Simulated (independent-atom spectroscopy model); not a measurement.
Model calculation of the angle-resolved photoelectron peak ratio of a uniform film on a substrate, with effective attenuation lengths from TPP-2M inelastic mean free paths (nominal band gaps) corrected for elastic scattering by the single-scattering albedo, Dirac-Hartree-Slater cross sections, magic-angle geometry in the dipole approximation. Angles are from the surface normal. Film IrO₂ (10.93 g/cm³) on SiO₂ (2.2 g/cm³), photon energy 1486.7 eV, peaks Ir 4d5/2 (film) and Si 2s (substrate).

Attenuation lengths: 1.36 nm for the film peak in the film, 1.49 nm for the substrate peak in the film and 3.46 nm in the substrate.

Question: The model is R = R∞·[1 − exp(−d/(L_f cos θ))]/exp(−d/(L_s cos θ)), with L_f and L_s the lengths of the film and substrate peaks in the film, and R∞ = 5.959 the ratio of the two bulk signals. How thick is the film?

```
emission angle (°)  film/substrate ratio
                 0                  2.15
                10                  2.19
                20                  2.31
                30                  2.54
                40                  2.93
                45                  3.23
                50                  3.62
                55                  4.17
```

Answer: d = 0.43 nm. At normal emission 1 − exp(−d/L_f) = 0.271 and exp(−d/L_s) = 0.750, which gives R ≈ 2.15.
